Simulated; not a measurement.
**ThS in the rocksalt structure**

Computed with an electronic-structure code (plane waves, PAW, 420 eV cutoff): LDA, scalar-relativistic, no spin polarisation, Γ-centred 10×10×10 mesh, 0.05 eV Gaussian smearing. The datasets are the program's generated set soft_2.

```yaml
crystal:
  lattice:
    - [0.00000, 2.81315, 2.81315]
    - [2.81315, 0.00000, 2.81315]
    - [2.81315, 2.81315, 0.00000]
  atoms:
    - { symbol: Th, position: [0.50000, 0.50000, 0.50000] }
    - { symbol: S, position: [0.00000, 0.00000, 0.00000] }
```

The start was a prototype's sites filled with these elements; the Crystallography Open Database holds the compound in this structure.

Cell and atoms are those of this level's equilibrium.

Path: Γ–X–U | K–Γ–L–W–X, with Γ = (0.000, 0.000, 0.000), X = (0.500, 0.000, 0.500), U = (0.625, 0.250, 0.625), K = (0.375, 0.375, 0.750), L = (0.500, 0.500, 0.500), W = (0.500, 0.250, 0.750) in reciprocal vectors of the calculation's cell.

Is it a metal or an insulator, and if it has a gap, where are the band edges on this path?

A metal: bands cross the Fermi level.

Bands as a text map, energy in eV from the Fermi level (dashes), each leg drawn with the same width:
```
  2.75 | **                 **   ********               
  2.50 |**************************    ******************
  2.25 |     ****         *       * **      ************
  2.00 |    *  *************       * ***********   *****
  1.75 |   * **    ******   **     **     ***********   
  1.50 | **   *******    *       **         *       ****
  1.25 |    **      ****  *  *    *       **        *   
  1.00 | * **         *** *** * **    ****         *    
  0.75 |****            **   ****    *   *        *     
  0.50 |*                 * *  *    * *** *             
  0.25 |                 *         *     ***     *      
  0.00 |--*----------------*---------*-----*------------
 -0.25 |                    **    *         *   *       
 -0.50 | *                *  **  *  *        ***        
 -0.75 |*                  *  ******            *       
 -1.00 | *              *   **                          
 -1.25 |                                         *      
 -1.50 |  *           **                                
 -1.75 |                                          *     
 -2.00 |   *         *                                  
 -2.25 |            *                              *    
 -2.50 |    *      *                                *   
 -2.75 |     *    *                                     
 -3.00 |      ****                                   ***
 -3.25 |                                                
 -3.50 |                                                
 -3.75 |       ******                              *****
 -4.00 |     ******  ****                     **********
        Γ      X      UK       Γ       L       W       X
```

A formal count (Th⁴⁺, S²⁻) leaves 2 electrons a formula unit beyond the anions' closed shells. They go into the bands above the anion p states, which fits the metal found.

No spin–orbit coupling, a notable omission for heavy elements.

The LDA single point behind this (2 atoms in its input) took 4.1 s on 4 threads (processor not recorded). Launch command: `dft run input.yaml --threads 4 --pin off --max-ram 4096MiB --backend cpu --events-out ev --progress --plain --runs-dir out`. The program was a development build.
